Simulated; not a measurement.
This Ti₃WC₄ structure is the end of a relaxation. The cell was found from a structure generator's guess, not taken from experiment.

Computed with DFT PBE, scalar-relativistic, plane waves, PAW. Cutoff 420 eV, Γ-centred mesh, Gaussian smearing, no spin polarisation.

```
Ti W C
1.0
    -2.16466    2.16466    4.33735
     2.16466   -2.16466    4.33735
     2.16466    2.16466   -4.33735
Ti W C
3 1 4
Direct
  0.75000 0.25000 0.50000
  0.25000 0.75000 0.50000
  0.00000 0.00000 0.00000
  0.50000 0.50000 0.00000
  0.50000 0.00000 0.50000
  0.00000 0.50000 0.50000
  0.24870 0.24870 0.00000
  0.75130 0.75130 0.00000
```

Energies over the elements count from the elements' standard structures at the same level, with no fitted energy shifts.

Q: What space group does it have?

A: I4/mmm (No. 139), with Ti and W ordered on rock salt sites. Conventional cell: a = 4.329 Å, c = 8.675 Å. Ti on a site of symmetry -4m2 is surrounded by 6 C at 2.16–2.17 Å, 8 Ti at 3.06 Å and 4 W at 3.06 Å; Ti on a site of symmetry 4/mmm is surrounded by 6 C at 2.16 Å, 4 W at 3.06 Å and 8 Ti at 3.06 Å; around W lie 6 C at 2.16–2.18 Å and 12 Ti at 3.06 Å; C on a site of symmetry mmm is surrounded by 2 W at 2.16 Å and 4 Ti at 2.16–2.17 Å; 1 more site not described.

Q: How far does it lie from the elements in energy?

A: −0.68 eV/atom. Whether it is stable depends on the other phases of the system, which aren't compared here.

Q: Is it a metal?

A: Yes, bands cross the Fermi level on the 12×12×12 mesh.

The last run used a 12×12×12 mesh for its 8-atom cell and Gaussian smearing of 0.10 eV. These runs have no spin–orbit coupling, which can matter for W. The reference form of C is held partly by dispersion forces, which this level lacks. Symmetry constrained the relaxation, so the result can be a saddle point.

Wall times with 8 atoms in the input, where recorded: PBE single point (2 runs), 1.1 to 5 s each; PBE cell relaxation, 12 s. They ran on 4 threads of Intel Xeon 6975P-C (Granite Rapids). Launch command: `dft run input.yaml --threads 4 --pin off --max-ram 8192MiB --backend cpu --events-out ev --progress --plain --runs-dir out`. This isn't a like-for-like benchmark. The hosts were shared with other jobs. The program was a development build.
